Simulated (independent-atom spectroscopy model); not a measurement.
Ba₂LuMoO₆: calculated X-ray and electron spectroscopy data

Density 7.157 g/cm³ (from a DFT-relaxed cell); formula mass 642 g/mol; mass fractions Ba 42.8 %, Lu 27.3 %, Mo 15.0 %, O 15.0 %.

**Photoelectron survey.** Simulated without chemical shifts from Dirac-Slater cross sections, dipole angular factors and TPP-2M paths; analyser transmission is flat. The TPP-2M gap parameter is set to 0, which shortens the paths if the solid is an insulator. At this photon energy non-dipole terms are ignored and TPP-2M is extrapolated. Listed are full shells bound by more than 14 eV, with kinetic energy above 150 eV and area above 1 % of the strongest (a doublet is listed only if both partners pass the cuts on binding and kinetic energy, and then whole if its stronger partner passes 1 %); Auger lines and the 2s levels of N, O and F are left out, and shallow levels are bands in real solids.

Conditions: photon energy 9251.7 eV, 54.7° between source and analyser.

```tsv
binding energy (eV)	assignment	relative intensity
26.7	Lu 5p3/2	1.1
33.6	Lu 5p1/2	0.70
89.9	Ba 4d5/2	1.8
92.6	Ba 4d3/2	1.3
178.6	Ba 4p3/2	6.4
192.0	Ba 4p1/2	3.8
196.3	Lu 4d5/2	4.2
206.1	Lu 4d3/2	3.2
253.5	Ba 4s	5.0
359.2	Lu 4p3/2	8.3
394.0	Mo 3p3/2	4.2
411.6	Mo 3p1/2	2.4
412.4	Lu 4p1/2	5.0
506.3	Mo 3s	4.6
506.8	Lu 4s	4.9
532.0	O 1s	5.3
780.5	Ba 3d5/2	9.0
795.7	Ba 3d3/2	6.6
1063.0	Ba 3p3/2	28.8
1137.0	Ba 3p1/2	16.7
1293.0	Ba 3s	19.6
1589.0	Lu 3d5/2	18.8
1639.0	Lu 3d3/2	14.1
2024.0	Lu 3p3/2	32.1
2264.0	Lu 3p1/2	18.3
2491.0	Lu 3s	15.5
2520.0	Mo 2p3/2	21.7
2625.0	Mo 2p1/2	12.3
2866.0	Mo 2s	19.5
5247.0	Ba 2p3/2	100.0
5624.0	Ba 2p1/2	54.8
5989.0	Ba 2s	43.0
```

**Electron mean free paths.** Computed with TPP-2M (inelastic) and free-atom Dirac partial waves (elastic, transport); the effective attenuation length for overlayers is L = λ(1 − 0.738 ω) with albedo ω = λ/(λ + λ_tr). The TPP-2M gap parameter is set to 0, which shortens the paths if the solid is an insulator. Both formulas are extrapolated above 2 keV.

TPP-2M valence count per formula unit: 55; free-electron plasmon energy 22.6 eV.

| energy (eV) | inelastic λ (nm) | elastic (nm) | transport (nm) | albedo | attenuation length (nm) |
| --- | --- | --- | --- | --- | --- |
| 429 | 0.987 | 0.553 | 2.37 | 0.294 | 0.773 |
| 500 | 1.09 | 0.600 | 2.67 | 0.291 | 0.859 |
| 700 | 1.39 | 0.720 | 3.66 | 0.275 | 1.11 |
| 1000 | 1.80 | 0.880 | 5.36 | 0.252 | 1.47 |
| 1200 | 2.07 | 0.979 | 6.64 | 0.238 | 1.71 |
| 1400 | 2.33 | 1.07 | 7.96 | 0.226 | 1.94 |
| 1470 | 2.42 | 1.10 | 8.43 | 0.223 | 2.02 |
| 3000 | 4.26 | 1.70 | 21.2 | 0.167 | 3.74 |
